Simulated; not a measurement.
Ba₂N (space group R-3m)

```
CELL_PARAMETERS angstrom
      2.01055     1.16079     7.59491
     -2.01055     1.16079     7.59491
      0.00000    -2.32158     7.59491
ATOMIC_POSITIONS crystal
  Ba 0.73212 0.73212 0.73212
  Ba 0.26788 0.26788 0.26788
  N  0.00000 0.00000 0.00000
```

The slice is a (-1 1 0 4) plane (indices of the conventional cell) through the point (0.268, 0.268, 0.268) (fractional), spanned by u = [1 0 -1] and v = [1 -1 1] in vectors of this cell: u (4.02 Å) and v (8.90 Å, at 90° to u). It covers one period; positions are fractions (u, v).

Level of theory: PBE (plane waves to 420 eV, PAW, scalar-relativistic). k mesh 14×14×14. Inside the PAW spheres the values are not all-electron values, and peaks at nuclei hang on which shells count as valence. Ba2N was relaxed with its symmetry unable to fall.

Question: Predict the map of the electron localisation function (ELF) on the slice.

Answer: 
```
|xx%%@@==    ==@@%%|
|@@@@%%::    ::%%@@|
|++==..        ..==|
|      ..----..    |
|..::--++****++--::|
|--==++########++==|
|  ..::==****==::..|
|      ..----..    |
|##**--        --**|
|@@@@%%::    ::%%@@|
|xx%%@@--    --@@%%|
|xx%%@@..    ..@@%%|
|@@@@++..====..++@@|
|##==..++%%%%++..==|
|    ==@@xxxx@@==  |
|    **@@xxxx@@**  |
|--..::%%@@@@%%::..|
|@@%%::::####::::%%|
|xx%%%%..::::..%%%%|
|xxxx@@==    ==@@xx|
```
Scale: ten equal steps from 0.04 (start of ' ') to 0.88 (end of '@'), in the order ' .:-=+*#%@'. Values: electron localisation function (ELF). The map has 9 points along u (two characters each, u = 0 at the left) and 20 along v (v = 0 in the bottom row). Points within 0.5 Å of a nucleus are blanked (x), as the pseudised field means little there.
